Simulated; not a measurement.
ZrSi (Cmcm), relaxed with PBEsol (plane waves, PAW): a = 3.7295 Å, b = 9.8808 Å, c = 3.7427 Å, α = β = γ = 90.00°.

ΔH_f (eV/atom): -1.02
B₀ by P(V) fit (GPa): 152

### Question
The same phase is relaxed and computed with LDA in the same code. What are the cell and these values now?

### Answer
a = 3.706 Å, b = 9.819 Å, c = 3.718 Å, α = 90.00°, β = 90.00°, γ = 90.00°.

- ΔH_f (eV/atom) = -1.02
- B₀ by P(V) fit (GPa) = 158

Standing as an ambient phase not checked: ZrSi, Cmcm (Zr on 4c, Si on 4c). All cells were relaxed under the symmetry of their starts (and spin orders); stability against distortions was not tested throughout. Rows with no word on spin ran without spin polarisation. Spin–orbit coupling is left out wherever it is not named.

Potentials: the later of the program's two PAW sets.

The program is a plane-wave DFT code.

Formation energies count from the lowest solids of the elements computed at the same level, not from gases.
